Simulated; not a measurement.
Bulk modulus by a P(V) fit from PBE minus that from r²SCAN (% of the latter), each on its own relaxed cell (plane waves, PAW; no spin–orbit coupling, no Hubbard U), over 15 phases of the class «oxides of main-group metals»: what sign and size do you expect?

Mean -12 %, median -11 %, mean absolute 13 %; eight in ten lie between -17 and -6 %, and 7 % are above zero.

Some cases that may be named, with their rank among the 15 from the lowest: SnTeO3, R3c (Sn on 6a, Te on 6a, O on 18b) -41 % (rank 1); SnO2, rutile -18 % (rank 2); MgO, rock salt -11 % (rank 8); SnO, zinc blende -10 % (rank 10); SrO, rock salt -10 % (rank 12); Li6SI2O, Fm-3m (Li on 24e, I on 8c, S on 4a, O on 4b) -5 % (rank 14).

The phases are those computed here (of each formula those with measured values and the lowest at some level), not a balanced benchmark, and neither functional is the truth. Pairs that end in unlike spin orders or unlike minima (c/a over 6 % apart, 30 % for weakly bound crystals), magnets with 4f shells, solids of gases and phases set aside for tests are left out.

Typed or built starts, not in the databases checked: SnTeO3, R3c (Sn on 6a, Te on 6a, O on 18b); SnO, zinc blende; Li6SI2O, Fm-3m (Li on 24e, I on 8c, S on 4a, O on 4b). Not the usual ambient phase: SnO, zinc blende. Unstable at this level: SnO, zinc blende with r²SCAN. All cells were relaxed under the symmetry of their starts (and spin orders); stability against distortions was not tested throughout. Scalar-relativistic: spin–orbit coupling is off unless named, which matters more the heavier the elements.

Potentials: the later of the program's two PAW sets.

The program is a plane-wave DFT code.
